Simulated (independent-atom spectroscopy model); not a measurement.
## Angle-resolved photoemission from 0.4 nm Pd on Si

Calculated: angle-resolved photoelectron peak ratio of a uniform film on a substrate, with effective attenuation lengths from TPP-2M inelastic mean free paths (nominal band gaps) corrected for elastic scattering by the single-scattering albedo, Dirac-Hartree-Slater cross sections, magic-angle geometry in the dipole approximation. Angles are from the surface normal. Film Pd (10.89 g/cm³) on Si (2.33 g/cm³), photon energy 1486.7 eV, peaks Pd 3d5/2 (film) and Si 2s (substrate).

Attenuation lengths: 1.26 nm for the film peak in the film, 1.43 nm for the substrate peak in the film and 2.75 nm in the substrate.

The ratio is R = R∞·[1 − exp(−d/(L_f cos θ))]/exp(−d/(L_s cos θ)), with L_f and L_s the first two lengths and R∞ = 5.563 the ratio of the bulk signals, which holds the third.

| emission angle (°) | film/substrate ratio |
| --- | --- |
| 0 | 1.99 |
| 10 | 2.03 |
| 20 | 2.14 |
| 30 | 2.35 |
| 40 | 2.71 |
| 45 | 2.98 |
| 50 | 3.34 |
| 55 | 3.83 |
